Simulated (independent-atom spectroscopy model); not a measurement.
# V₃PN: X-ray fluorescence

Material: V₃PN, density 5.958 g/cm³ (from a DFT-relaxed cell). Simulated primary fluorescence of a thick homogeneous sample (Sherman equation, xraylib cascade cross sections); no secondary enhancement or detector response. Only a fixed set of main lines is modelled (Kα, Kβ; from Sc Lℓ, Lη, Lα, Lβ1-4,6,15, Lγ1-3; from Gd Mα and Mβ, which are rough), and Siegbahn partners within 80 eV are merged at their weighted mean. Lines under 1 keV or 0.3 % are left out.

Conditions: 15 keV photons, incidence 60°, take-off 40° from the surface.

```
energy (keV)  assignment  relative intensity  depth (μm)
       4.950     V Kα1,2               100.0         7.4
       5.427     V Kβ1,3                16.2         9.1
```

The depth is the 1/e sampling depth of each line in this geometry.

No peak is listed for P, N: its lines are not excited, lie outside the range or fall under the cut.
